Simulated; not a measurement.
Simulated powder pattern, Cu Kα, λ = 1.54184 Å (kinematic, ideal powder, no thermal factors, no anomalous dispersion; the 30 strongest lines at most, above 1 %, up to 2θ = 90°):

```tsv
2θ (°)	d (Å)	I/Imax (%)
32.35	2.768	100
33.97	2.639	29
38.01	2.368	72
53.74	1.706	27
55.92	1.644	24
64.14	1.452	15
65.12	1.432	28
67.06	1.396	13
67.71	1.384	14
71.49	1.320	3.8
81.27	1.184	8.3
88.42	1.106	13
```

The pattern belongs to a structure relaxed with the unnamed program at the r²SCAN level (PAW).

**Question.** Pick the material that matches.
A. BW, rock salt
B. HfSO, P2_13 (Hf on 4a, S on 4a, O on 4a)
C. ScRhN2, R-3m (Sc on 3b, Rh on 3a, N on 6c)
D. Hf2B, R-3m (Hf on 6c, B on 3a)

**Answer.** D, Hf2B, R-3m (Hf on 6c, B on 3a)

**Question.** Give the lattice parameters.

**Answer.** a = 3.411 Å, c = 15.835 Å.

The start of the workflow was typed in or built on a structure type; neither database checked (COD, Materials Project) lists it. Its standing as an ambient phase is unchecked. The cell was relaxed with r²SCAN under the symmetry of its start; whether a distortion lowers the energy is not shown. No spin polarisation was allowed. The volume moved by -21 % from the start of the relaxation. Scalar-relativistic: spin–orbit coupling is off unless named, which matters more the heavier the elements.

Potentials: the earlier of the program's two PAW sets. The files were generated under PBE; for other functionals the program regenerates the frozen cores, and for LDA and PBEsol the local potential too.
